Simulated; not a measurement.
Ge₂Sb₂Te₅:
Space group P3m1 (No. 156); a = b = 4.231 Å, c = 17.784 Å, α = β = 90.00°, γ = 120.00°

```json
[
 {"atom": "Te", "site": "1a", "symmetry": "3m.", "x": "0.0000", "y": "0.0000", "z": "0.9956"},
 {"atom": "Sb", "site": "1b", "symmetry": "3m.", "x": "0.3333", "y": "0.6667", "z": "0.0938"},
 {"atom": "Te", "site": "1c", "symmetry": "3m.", "x": "0.6667", "y": "0.3333", "z": "0.2044"},
 {"atom": "Sb", "site": "1a", "symmetry": "3m.", "x": "0.0000", "y": "0.0000", "z": "0.3197"},
 {"atom": "Te", "site": "1b", "symmetry": "3m.", "x": "0.3333", "y": "0.6667", "z": "0.4156"},
 {"atom": "Te", "site": "1c", "symmetry": "3m.", "x": "0.6667", "y": "0.3333", "z": "0.5860"},
 {"atom": "Ge", "site": "1a", "symmetry": "3m.", "x": "0.0000", "y": "0.0000", "z": "0.6642"},
 {"atom": "Te", "site": "1b", "symmetry": "3m.", "x": "0.3333", "y": "0.6667", "z": "0.7912"},
 {"atom": "Ge", "site": "1c", "symmetry": "3m.", "x": "0.6667", "y": "0.3333", "z": "0.8707"}
]
```

Relaxed at zero pressure with plane-wave PAW r²SCAN+D4.

Question: The volume is raised by 6 % and shape and atoms relax at that volume. What pressure results, and how do the axes share the change?

Answer: -1.2 GPa; a 0.5 %, b 0.5 %, c 5.0 %; the energy rises by 9 meV/atom.

Question: The gap sampled on the k-mesh is 0.27 eV before. And after?

Answer: 0.36 eV.

Question: Give the new structure.

Answer: 
Space group P3m1 (No. 156); a = b = 4.2517 Å, c = 18.6650 Å, α = β = 90.00°, γ = 120.00°

```json
[
 {"atom": "Te", "site": "1a", "symmetry": "3m.", "x": "0.0000", "y": "0.0000", "z": "0.9983"},
 {"atom": "Sb", "site": "1b", "symmetry": "3m.", "x": "0.3333", "y": "0.6667", "z": "0.0918"},
 {"atom": "Te", "site": "1c", "symmetry": "3m.", "x": "0.6667", "y": "0.3333", "z": "0.1988"},
 {"atom": "Sb", "site": "1a", "symmetry": "3m.", "x": "0.0000", "y": "0.0000", "z": "0.3090"},
 {"atom": "Te", "site": "1b", "symmetry": "3m.", "x": "0.3333", "y": "0.6667", "z": "0.4005"},
 {"atom": "Te", "site": "1c", "symmetry": "3m.", "x": "0.6667", "y": "0.3333", "z": "0.5973"},
 {"atom": "Ge", "site": "1a", "symmetry": "3m.", "x": "0.0000", "y": "0.0000", "z": "0.6717"},
 {"atom": "Te", "site": "1b", "symmetry": "3m.", "x": "0.3333", "y": "0.6667", "z": "0.7992"},
 {"atom": "Ge", "site": "1c", "symmetry": "3m.", "x": "0.6667", "y": "0.3333", "z": "0.8746"}
]
```

The phase is kept; no other phase was compared at this pressure.

The start of the workflow was typed in or built on a structure type; neither database checked (COD, Materials Project) lists it. It is not the phase usual at ambient conditions (space group No. 164). The r²SCAN+D4 relaxation kept the symmetry of its start; its stability against distortions is not shown here. Scalar-relativistic: spin–orbit coupling is off unless named, which matters more the heavier the elements.

Potentials: the later of the program's two PAW sets.
